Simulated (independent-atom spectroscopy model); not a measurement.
Simulated ion backscattering from a thin film (Rutherford cross sections with L'Ecuyer screening, mean atomic weights, no energy loss or resonances); ideal resolution, and atoms about as light as the ion give no peak. Conditions: 1.5 MeV ⁴He ions, scattering angle 165°.

Q: Which composition gives this spectrum?

```csv
energy (keV),relative intensity
1148,7.9
1197,31.4
1365,100.0
```

In this model the signal per atom, relative to the largest, is 0.158 for the peak at 1148, 0.209 for the peak at 1197, 1.00 for the peak at 1365.

A. Er₁₀Ga₅Co
B. Er₂Ga₉Co₃
C. Er₂Ga₃Co
D. ErGa₅Co

A: C. Assignments: 1148 Co, 1197 Ga, 1365 Er. Intensity over signal per atom gives Co 7.9/0.158 ≈ 50, Ga 31.4/0.209 ≈ 150, Er 100.0/1.00 ≈ 100, in the ratio 1 : 3 : 2.
